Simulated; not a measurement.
Ta2N:
```cif
data_N3Ta6
_chemical_formula_sum 'Ta6 N3'
_space_group_name_H-M_alt 'P 1'
_space_group_IT_number 1
_cell_length_a 5.26420
_cell_length_b 5.26420
_cell_length_c 4.91126
_cell_angle_alpha 90.000
_cell_angle_beta 90.000
_cell_angle_gamma 120.000
loop_
_space_group_symop_operation_xyz
  'x, y, z'
loop_
_atom_site_label
_atom_site_type_symbol
_atom_site_fract_x
_atom_site_fract_y
_atom_site_fract_z
_atom_site_occupancy
Ta1 Ta 0.66704 0.66704 0.75262 1
Ta2 Ta 0.33296 0.33296 0.24738 1
Ta3 Ta 0.33296 0.00000 0.75262 1
Ta4 Ta 0.66704 0.00000 0.24738 1
Ta5 Ta 0.00000 0.33296 0.75262 1
Ta6 Ta 0.00000 0.66704 0.24738 1
N1 N 0.66667 0.33333 0.50000 1
N2 N 0.33333 0.66667 0.50000 1
N3 N 0.00000 0.00000 0.00000 1
```

Relaxed with PBEsol.

Question: Decompose the optical modes at the zone centre into irreducible representations, and say which are infrared and Raman allowed.

Answer: Point group -3m: Γ_opt = 2A1g + A1u + 2A2g + 3A2u + 4Eg + 4Eu. Infrared: A2u, Eu. Raman: A1g, Eg.

Question: Assign frequencies (DFPT, the unnamed program at the PBEsol level (PAW)).

Answer: Eg 114, Eu 148, Eg 155, A2g 163, A2u 164, A1g 166, Eg 175, Eu 177, A1u 198, A1g 244, Eu 554, A2g 602, Eg 603, A2u 603, A2u 610, Eu 633 cm⁻¹.

Space group P-31m. The first step of the workflow began from a Materials Project structure, measured or hypothetical; the Crystallography Open Database copy checked does not list it. Whether it is the stable phase at ambient conditions was not checked. The cell was relaxed with PBEsol under the symmetry of its start; whether a distortion lowers the energy is not shown. No spin polarisation was allowed. With an odd number of electrons in the cell and no spin polarisation, the count alone makes it a metal. As this level gives no gap, phonon frequencies hold no LO–TO term and depend on the k-mesh and smearing (Fermi–Dirac, 0.1 eV here). Scalar-relativistic: spin–orbit coupling is off unless named, which matters more the heavier the elements.

Potentials: the earlier of the program's two PAW sets. The files were generated under PBE; for other functionals the program regenerates the frozen cores, and for LDA and PBEsol the local potential too.
